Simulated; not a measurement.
Pd:
```
Pd
1.0
    2.69460     0.00000     0.00000
   -1.34730     2.33359     0.00000
    0.00000     0.00000    31.00000
Pd
2
Direct
  0.33333   0.66667   0.46214
  0.66667   0.33333   0.53786
```
The layer is periodic in x and y and isolated along z.

Relaxed with PBE. Special points in fractions of this cell's reciprocal vectors: Γ (0.000, 0.000, 0.000); M (0.500, 0.000, 0.000); K (0.333, 0.333, 0.000).

Q: List the band energies nearest the Fermi level at these points for plane-wave PAW PBE.

A: In eV from the Fermi level; about four levels below and three above (degenerate sets whole), none deeper than 8.9 eV; … stands for higher levels left out; points with the same levels are listed once.

| k | below | above |
|---|---|---|
| Γ | -0.70 -0.70 -0.11 -0.11 | 1.39 … |
| M | -1.58 -1.04 -0.51 -0.36 | 0.42 0.50 2.73 |
| K | -2.30 -1.19 -0.41 -0.41 | … |

Space group P-3m1 (close-packed bilayer: two triangular planes, the atoms of one over hollows of the other). The layer was typed in or built on a layer type; whether it exists free-standing was not checked. Symmetry was held in the PBE relaxation; whether a distortion lowers the energy is not shown. The workflow began spin-polarised and lost its moments. Spin–orbit coupling is left out wherever it is not named.

Potentials: the later of the program's two PAW sets.
